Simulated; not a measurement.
# Y$_{2}$N: computed property card

Y2N:
```
CELL_PARAMETERS angstrom
      3.46383     0.00000     0.00000
     -1.73191     2.99976     0.00000
      0.00000     0.00000     5.92871
ATOMIC_POSITIONS crystal
  N  0.00000 0.00000 0.00000
  Y  0.33333 0.66667 0.22155
  Y  0.66667 0.33333 0.77845
```

Space group P-3m1 (No. 164), anti-CdI2 type; conventional cell a = 3.464 Å, b = 3.464 Å, c = 5.929 Å, α = 90.00°, β = 90.00°, γ = 120.00°.

Method: PBEsol in a plane-wave PAW code. Structure relaxed to zero pressure with the same functional. Other levels are named where they apply.

**Cell and energy**

| Item | Result |
|---|---|
| Volume per atom | 20.53 Å³ |
| Density | 5.17 g/cm³ |
| Formation energy from the elements (no fitted shifts) | -1.16 eV/atom |

**Electronic structure**

| Property | Result |
|---|---|
| Electronic character | metallic (no gap) |
| Density of states at the Fermi level | 1.2 states/eV per atom (mean over ±0.08 eV) |
| Gap with spin–orbit coupling | none (metallic) |

**Mechanics**

| Quantity | Result |
|---|---|
| Bulk modulus (Birch–Murnaghan fit) | 75.6 GPa |
| Pressure derivative B′ | 4.0 |

**Phonons**

| Item | Result |
|---|---|
| Highest zone-centre frequency | 48.7 meV |
| Zone-centre stability | no imaginary mode at Γ |

A made-up cell: these elements were put on the sites of a structure type; neither database checked (COD, Materials Project) lists it. Whether it is the stable phase at ambient conditions was not checked. The cell was relaxed with PBEsol under the symmetry of its start. No spin polarisation was allowed. With an odd number of electrons in the cell and no spin polarisation, the count alone makes it a metal. As this level gives no gap, phonon frequencies hold no LO–TO term and depend on the k-mesh and smearing (Fermi–Dirac, 0.1 eV here). The references are the lowest solids computed at this level, not always the standard phases (solids in place of the gases). Spin–orbit coupling is left out wherever it is not named.

Potentials: the earlier of the program's two PAW sets. The files were generated under PBE; for other functionals the program regenerates the frozen cores, and for LDA and PBEsol the local potential too.
